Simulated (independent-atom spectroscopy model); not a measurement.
**X-ray reflectivity of SiC / AlAs / ZnO / IrO₂ / SrTiO₃**

Calculated: specular X-ray reflectivity by Parratt recursion with Névot-Croce roughness and Henke factors; no beam divergence or background; θ is the grazing angle of incidence, not 2θ. Photon energy 17479.3 eV; layers from the top.

```csv
layer,density (g/cm³),thickness (nm),roughness of its top (nm)
SiC,2.73,3.23,0.6
AlAs,3.62,41.4,0.19
ZnO,4.92,36.7,0.76
IrO₂,10.26,2.31,0.64
SrTiO₃,5.12,substrate,0.15
```

(θ (°), log₁₀ R): (0.060, -0.01), (0.070, -0.01), (0.080, -0.02), (0.090, -0.02), (0.100, -0.04), (0.110, -0.06), (0.120, -0.18), (0.130, -0.45), (0.140, -1.21), (0.150, -0.94), (0.160, -1.04), (0.170, -1.33), (0.180, -1.68), (0.190, -1.25), (0.200, -1.94), (0.210, -2.15), (0.220, -1.57), (0.230, -1.81), (0.240, -1.98), (0.250, -2.31), (0.260, -1.98), (0.270, -1.94), (0.280, -2.28), (0.290, -2.18), (0.300, -2.69), (0.310, -2.08), (0.320, -2.55), (0.330, -2.21), (0.340, -2.94), (0.350, -2.42), (0.360, -2.57), (0.370, -2.49), (0.380, -2.53), (0.390, -3.05), (0.400, -2.61), (0.410, -2.95), (0.420, -2.55), (0.430, -2.99), (0.440, -2.94), (0.450, -2.97), (0.460, -3.03), (0.470, -2.76), (0.480, -3.41), (0.490, -3.00), (0.500, -3.43), (0.510, -3.08), (0.520, -3.06), (0.530, -3.58), (0.540, -3.17), (0.550, -3.91)

The reflectivity stays below one half from 0.13° on. Away from its ends the grid shows 16 minima deeper than 0.02 in log₁₀ R, and log₁₀ R is -3.9 at 0.55°. Above the critical angle this step would barely resolve the fastest fringes.
